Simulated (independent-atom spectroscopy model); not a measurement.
**K₂PtI₅: ion backscattering**

Material: K₂PtI₅, density 4.419 g/cm³ (from a DFT-relaxed cell). Simulated ion backscattering from a thin film (Rutherford cross sections with L'Ecuyer screening, mean atomic weights, no energy loss or resonances); ideal resolution, and atoms about as light as the ion give no peak.

Conditions: 0.1 MeV ¹H ions, scattering angle 150°.

```
energy (keV)  assignment  relative intensity  kinematic factor  cross section (b/sr)
        90.8           K                 5.6            0.9083                  52.3
        97.1           I               100.0            0.9708                   377
        98.1          Pt                40.2            0.9809                   757
```

Question: How do the shares of the listed intensity compare with the atomic fractions?

Answer: I: 68.6 % of the intensity, 62.5 % of the atoms; Pt: 27.6 % of the intensity, 12.5 % of the atoms; K: 3.8 % of the intensity, 25.0 % of the atoms. The Rutherford cross section grows roughly as Z².
